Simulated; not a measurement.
**BPd2 and its competing phases**

All numbers below come from DFT PBE, scalar-relativistic, plane waves, PAW. All cells share a 420 eV cutoff and Γ-centred k meshes spaced at most about 0.3 Å⁻¹ (about 0.25 or finer for metals, 2π included). No spin polarisation.

The zero of energy is the elements' standard structures at the same level; no fitted shifts are applied.

Temperature and zero-point effects are left out.

The competitors are the elements and 7 reference phases of this chemical system (from databases or known types: B2Pd5, B3Pd16, BPd2, BPd3, BPd4, BPd5, BPd6), relaxed at the same level; other known phases may be missing.

The candidate was reached from: a relaxed cell, shaken at random and relaxed again.

```cif
data_structure
_symmetry_space_group_name_H-M 'Pmc2_1'
_symmetry_Int_Tables_number 26
_cell_length_a 2.8496
_cell_length_b 4.8058
_cell_length_c 5.4782
_cell_angle_alpha 90.000
_cell_angle_beta 90.000
_cell_angle_gamma 90.000
_cell_volume 75.02
loop_
_atom_site_label
_atom_site_type_symbol
_atom_site_symmetry_multiplicity
_atom_site_Wyckoff_symbol
_atom_site_fract_x
_atom_site_fract_y
_atom_site_fract_z
_atom_site_occupancy
B1 B 2 a 0.00000 0.80372 0.98345 1
Pd1 Pd 2 a 0.00000 0.40346 0.82688 1
Pd2 Pd 2 b 0.50000 0.90748 0.68967 1
```

Question: Where does it stand against these competitors?

Answer: Not the lowest form: another structure of the same formula lies lower. Its formation energy is -0.129 eV/atom. The lowest competing phase at this composition is this:

```
phase    space group  source  share of atoms  ΔE_f (eV/atom)
 BPd2  Pnnm (No. 58)     COD          1.0000          -0.275
```

The candidate lies 146 meV/atom above this phase. The candidate matches no cell in the subsets of the Crystallography Open Database and the Materials Project at hand. It is metastable at best. Whether it is a true minimum wasn't tested by phonons.
